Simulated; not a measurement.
## FrI in the zincblende structure

Computed with an electronic-structure code (plane waves, PAW, 600 eV cutoff): PBEsol, scalar-relativistic, no spin polarisation, 6×6×6 k-mesh, Gaussian smearing of 0.05 eV; PAW files: the program's generated set soft_2.

```
Fr I
1.0
     0.00000    4.35171    4.35171
     4.35171    0.00000    4.35171
     4.35171    4.35171    0.00000
Fr I
1 1
Direct
  0.00000 0.00000 0.00000
  0.25000 0.25000 0.25000
```

The start was a prototype's sites filled with these elements, not a measured cell.

**Question.** Which orbitals make up the states within about 0.6 eV of each band edge?

**Answer.** Valence edge: I 5p 95 %. Conduction edge: Fr 7s 90 %. Shares are among the projected shells; the gap is 3.53 eV.

Density of states (tetrahedra, averaged over 0.3 eV; states/eV per cell of 2 atoms; energy in eV from the Fermi level):

```csv
E (eV),DOS
-7.60,20.0
-7.30,0.0
-7.00,0.0
-6.70,0.0
-6.40,0.0
-6.10,0.0
-5.80,0.0
-5.50,0.0
-5.20,0.0
-4.90,0.0
-4.60,0.0
-4.30,0.0
-4.00,0.0
-3.70,0.0
-3.40,0.0
-3.10,0.0
-2.80,0.0
-2.50,0.0
-2.20,6.5
-1.90,13.5
-1.60,0.0
-1.30,0.0
-1.00,0.0
-0.70,0.0
-0.40,0.0
-0.10,0.0
0.20,0.0
0.50,0.0
0.80,0.0
1.10,0.0
1.40,0.0
1.70,0.0
2.00,0.2
2.30,0.3
2.60,0.5
2.90,0.7
3.20,1.5
3.50,3.5
3.80,4.4
4.10,1.8
4.40,3.9
4.70,5.6
5.00,2.8
5.30,1.1
5.60,2.5
5.90,10.1
```

Formal charges Fr⁺, I⁻ balance and leave closed shells on every ion, so a band insulator is expected, and the gap is 3.53 eV.

Crossing the gap moves an electron from the anion's filled p shell to the metal's empty orbitals, as in ionic insulators.

Semilocal functionals underestimate band gaps, commonly by a third or more. For elements this heavy, spin–orbit coupling would shift levels and gaps; it isn't included here. The program warned that the potential is rough where the density is thin (voids or gaps), so long spacings are poorly fixed.

Time and hardware: the PBEsol single point behind this (2 atoms in its input) took 14 s (wall time) on 4 threads of Intel Xeon Platinum 8488C (Sapphire Rapids), with a peak memory of 1 GiB. Command: `dft run input.yaml --threads 4 --pin off --max-ram 4096MiB --backend cpu --events-out ev --progress --plain --runs-dir out`. The host was shared with other jobs. The program was a development build.
